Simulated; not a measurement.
Cs:
```
CELL_PARAMETERS angstrom
     -3.00578     3.00578     3.00578
      3.00578    -3.00578     3.00578
      3.00578     3.00578    -3.00578
ATOMIC_POSITIONS crystal
  Cs 0.00000 0.00000 0.00000
```

Relaxed with PBEsol. Special points in fractions of this cell's reciprocal vectors: Γ (0.000, 0.000, 0.000); H (0.500, -0.500, 0.500); N (0.000, 0.000, 0.500); P (0.250, 0.250, 0.250).

List the band energies nearest the Fermi level at these points for the unnamed program at the PBEsol with spin–orbit coupling level (PAW).

In eV from the Fermi level; about four levels below and three above (degenerate sets whole), none deeper than 8.9 eV; points with the same levels are listed once.

| k | below | above |
|---|---|---|
| Γ | -1.76 -1.76 | 2.50 2.50 2.50 2.50 |
| H | – | 0.59 0.59 0.59 0.59 |
| N | -0.01 -0.01 | 0.91 0.91 1.63 1.63 |
| P | – | 0.90 0.90 1.04 1.04 1.04 1.04 |

Space group Im-3m (bcc (W type)). The cell was relaxed with PBEsol under the symmetry of its start. The Fermi level comes from a 7×7×7 k-mesh with 0.05 eV Gaussian smearing, too coarse to settle whether the lowest level listed at N is filled or empty.

Potentials: the earlier of the program's two PAW sets. The files were generated under PBE; for other functionals the program regenerates the frozen cores, and for LDA and PBEsol the local potential too.
